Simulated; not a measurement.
In:
```xyz
4
Lattice="2.5852 -4.3308 0.0000 2.5852 4.3308 0.0000 0.0000 0.0000 5.0512" Properties=species:S:1:pos:R:3 pbc="T T T"
In     2.5852    -2.9772     4.6225
In     2.5852     1.3536     2.9543
In     2.5852     2.9772     0.4287
In     2.5852    -1.3536     2.0969
```

Relaxed with PBEsol. Special points in fractions of this cell's reciprocal vectors: Γ (0.000, 0.000, 0.000); Y (-0.500, 0.500, 0.000); C0 (-0.339, 0.661, 0.000); Σ0 (0.339, 0.339, 0.000); Z (0.000, 0.000, 0.500); A0 (0.339, 0.339, 0.500); E0 (-0.339, 0.661, 0.500); T (-0.500, 0.500, 0.500); S (0.000, 0.500, 0.000); R (0.000, 0.500, 0.500).

Q: List the band energies nearest the Fermi level at these points for PBEsol with spin–orbit coupling (plane waves, PAW).

A: In eV from the Fermi level; about four levels below and three above (degenerate sets whole), none deeper than 8.9 eV; points with the same levels are listed once.

| k | below | above |
|---|---|---|
| Γ | -1.52 -1.52 -0.60 -0.60 | 0.71 0.71 0.83 0.83 |
| Y | -1.47 -1.47 -1.14 -1.14 | 1.09 1.09 1.24 1.24 |
| C0 | -0.22 -0.22 -0.14 -0.14 | 0.98 0.98 1.87 1.87 |
| Z | -0.15 -0.15 -0.15 -0.15 | 0.14 0.14 0.14 0.14 |
| A0 | -2.93 -2.93 -2.92 -2.92 | 3.08 3.08 3.20 3.20 |
| T | -0.91 -0.91 -0.91 -0.91 | 5.54 5.54 5.54 5.54 |
| S | -1.06 -1.06 -1.06 -1.06 | 0.79 0.79 0.79 0.79 |
| R | -1.30 -1.30 -1.28 -1.28 | 0.43 0.43 0.49 0.49 |

Space group Cmce. The start of the workflow was typed in or built on a structure type; neither database checked (COD, Materials Project) lists it. It is not the phase usual at ambient conditions (space group No. 139). The cell was relaxed with PBEsol under the symmetry of its start; whether a distortion lowers the energy is not shown.

Potentials: the earlier of the program's two PAW sets. The files were generated under PBE; for other functionals the program regenerates the frozen cores, and for LDA and PBEsol the local potential too.
